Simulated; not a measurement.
A plane-wave DFT run (scalar-relativistic PAW potentials unless the input names others): input and command.

```yaml
crystal:
  lattice:
    - [4.6104505641, 0.0, 0.0]
    - [0.0, 4.6104505641, 0.0]
    - [0.0, 0.0, 7.2480132353]
  atoms:
    - { symbol: Sr, position: [0.0, 0.0, 0.0] }
    - { symbol: Al, position: [0.5, 0.5, 0.5] }
    - { symbol: Mo, position: [0.5, 0.0, 0.0] }
    - { symbol: Mo, position: [0.0, 0.5, 0.0] }
    - { symbol: Mo, position: [0.0, 0.0, 0.3584486096] }
    - { symbol: Mo, position: [0.0, 0.0, 0.6415513904] }
basis:
  ecutwfc: 420
kpoints:
  mp_grid: { grid: [8, 8, 6] }
hamiltonian:
  xc: pbe
scf:
  occupations: { method: fermi_dirac, width: 0.3 }
  n_extra_bands: 0
  max_iter: 75
output:
  forces: true
  eigenvalues: true
  stress: true
```

```bash
dft run input.yaml --threads 1 --pin off --max-ram 2560MiB --backend cpu --events-out ev --progress --plain --runs-dir out
```

What is wrong with this input?

The program refuses it, because of too few bands (scf.n_extra_bands: not typed → 0). Also changed, but not at fault: scf.occupations: {"method": "gaussian", "width": 0.1} → {"method": "fermi_dirac", "width": 0.3}. With the sound run's settings it is accepted.

Abridged log:
```
Error: inconsistent input (scf.n_extra_bands, scf.occupations.method): n_bands = 35 leaves no empty band above the 35 bands per channel that the deck's 69 electrons occupy, and the occupations search for the Fermi level (a smearing at a finite width, or tetrahedra): a level found among occupied bands alone can fill a metal as an insulator; raise scf.n_extra_bands until at least 36 bands are solved (omitted, it auto-derives to 48) (see scf.n_extra_bands in the input reference)
```